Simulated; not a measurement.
## FrCl (rocksalt structure)

Computed with an electronic-structure code (plane waves, PAW, 600 eV cutoff): PBE, scalar-relativistic, no spin polarisation, 6×6×6 k-mesh, Gaussian smearing of 0.05 eV; PAW files: the program's generated set soft_2.

```
Fr Cl
1.0
     0.00000    3.61427    3.61427
     3.61427    0.00000    3.61427
     3.61427    3.61427    0.00000
Fr Cl
1 1
Direct
  0.50000 0.50000 0.50000
  0.00000 0.00000 0.00000
```

The cell came from substitution into a structure type; whether the compound takes it is for experiment to say.

The cell is relaxed to zero pressure at this level.

The cell has space group Fm-3m (read at 0.01 Å). In it the stress is 0.01, 0.01, 0.01, 0.00, 0.00, 0.00 GPa and the largest force component 0.000 eV/Å. Each change below starts from this cell, without further relaxation. Stress is in GPa, positive in compression, in the order xx, yy, zz, yz, xz, xy; energies are counted from the cell above.

Question: What happens when atom 1 (Fr) is moved by 0.12 Å along z?

Answer: The energy changes by 5.3 meV per cell, and the force on it along the shift is -0.090 eV/Å (−F/u = 0.75 eV/Å²). Stress: 0.00, 0.00, 0.16, 0.00, 0.00, 0.00.
```tsv
atom	Fx (eV/Å)	Fy	Fz
Fr1	0.000	0.000	-0.090
Cl2	0.000	0.000	0.090
```
In a harmonic crystal the energy would rise by −½F·u = ½ × 0.75 × 0.12² eV = 5.4 meV, which matches.

Question: One atom was moved along a Cartesian axis, and these forces appeared. Which atom, and about how far?
```tsv
atom	Fx (eV/Å)	Fy	Fz
Fr1	0.059	0.000	0.000
Cl2	-0.058	0.000	0.000
```

Answer: Atom 2 (Cl) is moved by 0.08 Å along x; the energy changes by 2.3 meV per cell. Moving the other atom the opposite way is the same thing.

Question: What stress follows from an engineering strain of 3 % in yy, atoms carried along?

Answer: -0.12, -0.60, -0.12, 0.00, 0.00, 0.00 GPa; the energy changes by 5.7 meV per cell. The gap on the mesh goes from 4.22 eV to 4.15 eV.
The change of the stress over the strain gives a clamped-atom stiffness of about 20 GPa for this component, a secant value that lies under the elastic constant in tension and over it in compression, by several per cent for each per cent of strain.
In a harmonic crystal the energy would rise by V(½Cε² − σ₀ε), with σ₀ the stress of the unstrained cell, = 5.2 meV, close to the run's value; the rest has the sign of the anharmonic part, which a secant stiffness overstates.

Question: What stress follows from an engineering strain of 3 % in zz, atoms carried along?

Answer: -0.12, -0.12, -0.60, 0.00, 0.00, 0.00 GPa; the energy changes by 5.7 meV per cell. The gap on the mesh goes from 4.22 eV to 4.15 eV.
The change of the stress over the strain gives a clamped-atom stiffness of about 20 GPa for this component, a secant value that lies under the elastic constant in tension and over it in compression, by several per cent for each per cent of strain.
In a harmonic crystal the energy would rise by V(½Cε² − σ₀ε), with σ₀ the stress of the unstrained cell, = 5.2 meV, close to the run's value; the rest has the sign of the anharmonic part, which a secant stiffness overstates.

Question: All atoms and the cell are disturbed at random:
```
CELL_PARAMETERS angstrom
-0.01464 3.64316 3.59050
3.66879 -0.03637 3.61223
3.61202 3.60813 0.02039
ATOMIC_POSITIONS crystal
Fr 0.52555 0.44315 0.48977
Cl 0.97445 0.05685 0.01023
```
Give the energy change, the stress and the forces.

Answer: 127.0 meV per cell; stress 2.34, -0.17, 0.51, 0.05, -0.33, 0.17 GPa. The gap on the mesh goes from 4.22 eV to 4.15 eV.
| atom | Fx (eV/Å) | Fy | Fz |
| --- | --- | --- | --- |
| Fr1 | 0.540 | -0.049 | 0.158 |
| Cl2 | -0.540 | 0.049 | -0.158 |

Question: All atoms and the cell are disturbed at random:
```
CELL_PARAMETERS angstrom
-0.00937 3.55722 3.61172
3.66080 -0.00372 3.60607
3.64400 3.53476 0.01309
ATOMIC_POSITIONS crystal
Fr 0.48976 0.50772 0.51665
Cl 0.01024 0.99228 0.98335
```
Give the energy change, the stress and the forces.

Answer: 13.7 meV per cell; stress 0.13, 0.50, 0.12, -0.02, 0.00, 0.01 GPa. The gap on the mesh goes from 4.22 eV to 4.19 eV.
```
atom  Fx (eV/Å)      Fy      Fz
 Fr1     -0.108  -0.043   0.013
 Cl2      0.108   0.043  -0.013
```

Semilocal functionals underestimate band gaps, commonly by a third or more. Scalar-relativistic only: spin–orbit splittings of the heavy atoms' levels are missing.

Cost: 7 timed runs behind this (PBE single point; inputs of 2 atoms) took 2.5 to 12 s of wall time each (median 5 s), on 2 threads of Arm Neoverse V2. Launch command: `dft run input.yaml --threads 2 --pin off --max-ram 3072MiB --backend cpu --events-out ev --progress --plain --runs-dir out`. The hosts were shared with other jobs. The program was a development build.
